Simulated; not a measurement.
**BaCl$_{2}$O$_{8}$: do energies and stresses tell the same story?**

Computed with DFT PBE, scalar-relativistic, plane waves, PAW.

Settings: cutoff 420 eV, Γ-centred mesh 4×4×4 on the computed 22-atom cell, Gaussian smearing of 0.02 eV; no spin polarisation.

Relaxed cell: Fddd, a = 7.508 Å, b = 11.829 Å, c = 14.676 Å, α = 90.00°, β = 90.00°, γ = 90.00°, 22 atoms in the primitive cell.

Energies at zero smearing and pressures from the stress tensor, at volumes with shape and atoms relaxed:
```tsv
V (Å³/atom)	E − E(first) (meV/atom)	P (GPa)
13.034	0.00	5.77
13.478	-13.20	3.82
13.923	-21.49	2.24
14.367	-25.95	0.99
14.812	-27.25	0.01
15.256	-26.17	-0.75
15.700	-23.30	-1.32
16.293	-17.48	-1.82
```

Problem. Check P = −dE/dV between neighbouring volumes, and get the bulk modulus from the pressures alone.

Solution. With 1 eV/Å³ = 160.2 GPa:
| middle V (Å³/atom) | −ΔE/ΔV (GPa) | mean P (GPa) |
| --- | --- | --- |
| 13.256 | 4.759 | 4.791 |
| 13.701 | 2.989 | 3.028 |
| 14.145 | 1.608 | 1.618 |
| 14.589 | 0.469 | 0.500 |
| 15.034 | -0.389 | -0.374 |
| 15.478 | -1.034 | -1.036 |
| 15.996 | -1.573 | -1.570 |

The two differ by 0.04 GPa at most. The mean of two end pressures misses the average over a step by about ΔV² P″/12, up to 0.03 GPa here; with that taken off 0.02 GPa remains. Around V = 14.812 Å³/atom, the two neighbours give B = −V ΔP/ΔV = 14.812 × 1.75 / 0.889 = 29.1 GPa, against B0 = 28.2 GPa from the Birch–Murnaghan fit of the energies.

Cost: 9 runs of about 57 core-minutes in all, on Arm Neoverse V1 (shared hosts).